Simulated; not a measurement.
A starting guess for C:

```
CELL_PARAMETERS angstrom
     -1.26500     1.26500     4.40000
      1.26500    -1.26500     4.40000
      1.26500     1.26500    -4.40000
ATOMIC_POSITIONS crystal
  C  0.41650 0.41650 0.00000
  C  0.16650 0.66650 0.50000
  C  0.33350 0.83350 0.50000
  C  0.58350 0.58350 0.00000
```

What pressure and largest force component does r²SCAN (plane waves, PAW) find here?

-10.0 GPa and 1.99 eV/Å.

Cell and atoms are relaxed under the start's symmetry. What changes?

The volume shrinks by 2.2 % and the energy changes by -33 meV/atom; space group I4_1/amd. Structure at the end of this relaxation, on a 13×13×13 k-mesh:
```
CELL_PARAMETERS angstrom
     -1.26326     1.26326     4.31402
      1.26326    -1.26326     4.31402
      1.26326     1.26326    -4.31402
ATOMIC_POSITIONS crystal
  C  0.41380 0.41380 0.00000
  C  0.16380 0.66380 0.50000
  C  0.33620 0.83620 0.50000
  C  0.58620 0.58620 0.00000
```

The start of the workflow was typed in or built on a structure type; the Crystallography Open Database files this formula in space group No. 141, but the cells were not matched. It is a hypothetical network of three-coordinated carbon, not the phase usual at ambient conditions (space group No. 194, 227). The cell was relaxed with r²SCAN under the symmetry of its start; its stability against distortions is not shown here.

Potentials: the earlier of the program's two PAW sets. The files were generated under PBE; for other functionals the program regenerates the frozen cores, and for LDA and PBEsol the local potential too.
